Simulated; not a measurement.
Each is relaxed and computed with an electronic-structure code at the r²SCAN level (PAW). Which is the only metal?
A. MgS, rock salt
B. SiC, rock salt
C. HfSiO4, I4_1/amd (Hf on 4a, Si on 4b, O on 16h)
D. MgO, rock salt

B, SiC, rock salt. SiC: metal; HfSiO4: gap 6.00 eV (indirect); MgS: gap 3.47 eV (indirect); MgO: gap 5.68 eV (direct). Not the usual ambient phase: SiC, rock salt. All cells were relaxed under the symmetry of their starts (and spin orders); stability against distortions was not tested throughout. Rows with no word on spin ran without spin polarisation. Scalar-relativistic: spin–orbit coupling is off unless named, which matters more the heavier the elements.

Potentials: the earlier of the program's two PAW sets. The files were generated under PBE; for other functionals the program regenerates the frozen cores, and for LDA and PBEsol the local potential too.
